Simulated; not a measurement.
Formation energies at 0 K from DFT-PBEsol with PAW potentials, against the elements in the same set-up, with no fitted corrections:

| phase | ΔH_f (eV/atom) |
|---|---|
| MnGe, P2_13 (Mn on 4a, Ge on 4a) | -0.141 |
| Mn3Ge, Fm-3m (Mn on 8c, Mn on 4b, Ge on 4a) | -0.100 |
| Mn5Ge3, P6_3/mcm (Mn on 6g, Mn on 4d, Ge on 6g) | -0.056 |

Task: Is Mn2Ge, P6_3/mmc (Mn on 2a, Mn on 2d, Ge on 2c) stable against these phases and the elements? Estimate its formation energy too.

Result: Its ΔH_f is -0.007 eV/atom. The lowest competing mixture is 0.67 Mn3Ge + 0.33 MnGe (fractions of atoms) at -0.114 eV/atom, so it lies 107 meV/atom above it and would decompose. The full set behind this holds at least three quarters of the ordered compounds of these elements in the selection from the Crystallography Open Database that was checked; others could change the result.

Spin orders computed, not proven ground states: Mn2Ge, P6_3/mmc (Mn on 2a, Mn on 2d, Ge on 2c) ferromagnetic; MnGe, P2_13 (Mn on 4a, Ge on 4a) ferromagnetic; Mn3Ge, Fm-3m (Mn on 8c, Mn on 4b, Ge on 4a) ferrimagnetic; Mn5Ge3, P6_3/mcm (Mn on 6g, Mn on 4d, Ge on 6g) ferromagnetic. Standing as an ambient phase not checked: Mn2Ge, P6_3/mmc (Mn on 2a, Mn on 2d, Ge on 2c); MnGe, P2_13 (Mn on 4a, Ge on 4a); Mn3Ge, Fm-3m (Mn on 8c, Mn on 4b, Ge on 4a); Mn5Ge3, P6_3/mcm (Mn on 6g, Mn on 4d, Ge on 6g). All cells were relaxed under the symmetry of their starts (and spin orders); stability against distortions was not tested throughout. Scalar-relativistic: spin–orbit coupling is off unless named, which matters more the heavier the elements.

Potentials: the later of the program's two PAW sets.

Formation energies count from the lowest solids of the elements computed at the same level, not from gases.
